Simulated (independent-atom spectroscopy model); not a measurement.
Calculated for a thin film: kinematic factor at the mean atomic weight, Rutherford cross section in the laboratory frame with L'Ecuyer screening, area = atoms × cross section. Energy loss, isotope splitting and nuclear resonances are left out, resolution is ideal, and atoms about as light as the ion give no peak. Conditions: 0.2 MeV ¹H ions, scattering angle 120°.

Problem. Which composition gives this spectrum?

```
energy (keV)  relative intensity
       179.6                 9.5
       189.5                65.1
       196.3               100.0
```

In this model the signal per atom, relative to the largest, is 0.0477 for the peak at 179.6, 0.163 for the peak at 189.5, 1.00 for the peak at 196.3.

A. DyFe₁₀Si₂
B. DyFeSi
C. Dy₂FeSi₂
D. DyFe₄Si₂

Solution. D. Assignments: 179.6 Si, 189.5 Fe, 196.3 Dy. Intensity over signal per atom gives Si 9.5/0.0477 ≈ 200, Fe 65.1/0.163 ≈ 400, Dy 100.0/1.00 ≈ 100, in the ratio 2 : 4 : 1.
